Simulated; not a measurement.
Given:

hypothetical TlBr (zinc blende), conventional cell a = 7.312 Å, b = 7.312 Å, c = 7.312 Å, α = 90.00°, β = 90.00°, γ = 90.00°. The calculation uses the primitive cell of 2 atoms, to which meshes and values per cell refer.

This relaxed cell (volume V₀) is scaled evenly in all directions, its shape held. Symmetry pins the atoms to their sites.

Method: PBEsol (plane waves to 420 eV, PAW, scalar-relativistic). k mesh 8×8×8 (Γ-centred), Fermi-Dirac smearing 0.05 eV. The energy includes the smearing's −TS. Stress and pressure are positive under compression. Spin-orbit coupling is left out, though Tl is heavy. TlBr was placed on the zincblende prototype; in this space group it isn't among the measured cells at hand, so it is a hypothetical phase, unless it forms under other conditions; the measured ambient cells at hand have space group No. 221. TlBr was relaxed with its symmetry unable to fall. The zero of ΔE is the relaxed starting cell.

The scan covers V/V₀ from 0.940 to 1.060 in 11 points.

Q: What pressure does the cell carry at V/V₀ = 0.940?

A: 0.95 GPa.

Q: What is ΔE at V/V₀ = 0.940?

A: 8.2 meV/atom.

Q: What is ΔE at V/V₀ = 1.060?

A: 6.5 meV/atom.

(A scan under strain: stresses follow from slopes of the energy per volume, elastic moduli from its curvatures.)
